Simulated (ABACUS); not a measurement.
Set-up for a self-consistent single point of SiO2 (P4_32_12, 12 atoms in the cell; from Materials Project mp-7029).

```
SiO2
1.0
    4.97559     0.00000     0.00000
    0.00000     4.97559     0.00000
    0.00000     0.00000     6.90089
Si O
4 8
Direct
  0.19675   0.19675   0.00000
  0.30325   0.69675   0.75000
  0.80325   0.80325   0.50000
  0.69675   0.30325   0.25000
  0.61039   0.73824   0.68204
  0.76176   0.11039   0.43204
  0.38961   0.26176   0.18204
  0.23824   0.88961   0.93204
  0.11039   0.76176   0.56796
  0.26176   0.38961   0.81796
  0.88961   0.23824   0.06796
  0.73824   0.61039   0.31796
```

All values come from this method and carry its errors: LDA (PW92), PseudoDojo 0.4 standard norm-conserving LDA (tails mended) pseudopotentials (plane waves; ABACUS 3.10.1).

ABACUS settings:

- KPT = Gamma 4 4 3 0.5 0.5 0.5
- basis_type = pw
- dft_functional = PWLDA
- ecutwfc = 84 Ry
- smearing_method = gaussian
- smearing_sigma = 0.00367493 Ry
- potentials = PseudoDojo 0.4 standard norm-conserving LDA (tails mended)
- symmetry = 1
- symmetry_prec = 1e-05
- ks_solver = dav_subspace
- scf_nmax = 100
- scf_thr = 1.0e-09 Ry
- mixing_type = pulay

Results:

- Number of valence electrons: 64
- Number of bands: 42
- Number of k-points after the program's reduction: 6
- Number of plane waves (most at a k-point): 15008
- Number of SCF iterations: 9
- FFT grid: 60 × 60 × 80
- Free energy E − TS: -4074.7428 eV
- Pressure: -3.03 GPa
- Largest force (vector length): 0.194 eV/Å

Forces (eV/Å):
```json
[
 {"atom": "Si1", "Fx": "0.025", "Fy": "0.025", "Fz": "0.000"},
 {"atom": "Si2", "Fx": "-0.025", "Fy": "0.025", "Fz": "0.000"},
 {"atom": "Si3", "Fx": "-0.025", "Fy": "-0.025", "Fz": "0.000"},
 {"atom": "Si4", "Fx": "0.025", "Fy": "-0.025", "Fz": "0.000"},
 {"atom": "O5", "Fx": "-0.108", "Fy": "0.011", "Fz": "-0.161"},
 {"atom": "O6", "Fx": "-0.011", "Fy": "-0.108", "Fz": "-0.161"},
 {"atom": "O7", "Fx": "0.108", "Fy": "-0.011", "Fz": "-0.161"},
 {"atom": "O8", "Fx": "0.011", "Fy": "0.108", "Fz": "-0.161"},
 {"atom": "O9", "Fx": "-0.108", "Fy": "-0.011", "Fz": "0.161"},
 {"atom": "O10", "Fx": "-0.011", "Fy": "0.108", "Fz": "0.161"},
 {"atom": "O11", "Fx": "0.108", "Fy": "0.011", "Fz": "0.161"},
 {"atom": "O12", "Fx": "0.011", "Fy": "-0.108", "Fz": "0.161"}
]
```

Stress (GPa, positive for compression):
```
-3.05   0.00   0.00
 0.00  -3.05   0.00
 0.00   0.00  -2.99
```

The structure comes from a collection of computed structures, made at another level of theory; the collection holds predicted forms beside known ones.

Cost on one core: around 70 core-seconds (rough).

“Tails mended”: in these copies of the files the far tail of each local potential was reset to the Coulomb form.
